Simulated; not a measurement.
An input:

Input:
```yaml
crystal:
  lattice:
    - [-2.9891501434, 4.1792956676, 2.9961318763]
    - [2.9891501434, -4.1792956676, 2.9961318763]
    - [2.9891501434, 4.1792956676, -2.9961318763]
  atoms:
    - { symbol: Ga, position: [0.7587422614, 0.7547223517, 0.5040199098] }
    - { symbol: Ga, position: [0.2507024419, 0.2547223517, 0.4959800902] }
    - { symbol: Ga, position: [0.7690654587, 0.2690654587, 0.5] }
    - { symbol: Ga, position: [0.7690654587, 0.7690654587, 0.0] }
    - { symbol: Ga, position: [0.1244857234, 0.4889033371, 0.1355823863] }
    - { symbol: Ga, position: [0.3533209507, 0.9889033371, 0.8644176137] }
    - { symbol: O, position: [0.5005423513, 0.2632656547, 0.7372766967] }
    - { symbol: N, position: [0.9639938285, 0.7275727461, 0.7364210824] }
    - { symbol: O, position: [0.5010086587, 0.7378481727, 0.7423863796] }
    - { symbol: O, position: [0.5010086587, 0.2586222791, 0.263160486] }
    - { symbol: N, position: [0.9911516637, 0.2275727461, 0.2635789176] }
    - { symbol: O, position: [0.525988958, 0.7632656547, 0.2627233033] }
    - { symbol: O, position: [0.9954617931, 0.7586222791, 0.2576136204] }
    - { symbol: O, position: [0.9954617931, 0.2378481727, 0.736839514] }
kpoints:
  mp_grid: { grid: [7, 7, 7] }
basis: { xc_grid: 2 }
hamiltonian:
  xc: pbe
  pseudopotentials: { paw: { folder: ./paw }, kind: paw }
scf:
  occupations: { method: gaussian, width: 0.01 }
relax:
  f_tol: 0.01
  max_steps: 60
  cell: { stress_tol: 0.03 }
output: { eigenvalues: true }
```

How many symmetry operations and irreducible k-points will the run report?

4 operations, 64 of 343 k-points.

With a cutoff of 420 eV, how many plane waves at Γ?

2895.

It took about 4 core-minutes (a rough figure) on shared server cores.

Space group Ima2. The start of the workflow was typed in or built on a structure type; neither database checked (COD, Materials Project) lists it. Whether it is the stable phase at ambient conditions was not checked. The cell was relaxed with PBE under the symmetry of its start; its stability against distortions is not shown here.

Potentials: the earlier of the program's two PAW sets.

The program is a plane-wave DFT code.
